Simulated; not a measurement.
Tl (dhcp (α-La type)), relaxed and computed with several functionals (plane waves, PAW).

```
functional  a (Å)   c (Å)  V (Å³/atom)
----------  -----  ------  -----------
r²SCAN      3.489  11.333        29.87
PBE+D3(BJ)  3.469  11.275        29.38
LDA         3.382  10.944        27.11
PBE         3.537  11.508        31.17
r²SCAN+D4   3.474  11.246        29.38
PBEsol      3.434  11.127        28.40
```

Not the usual ambient phase: Tl, dhcp (α-La type). All cells were relaxed under the symmetry of their starts (and spin orders); stability against distortions was not tested throughout. Spin–orbit coupling is left out wherever it is not named.

Potentials: the later of the program's two PAW sets.

The program is a plane-wave DFT code.
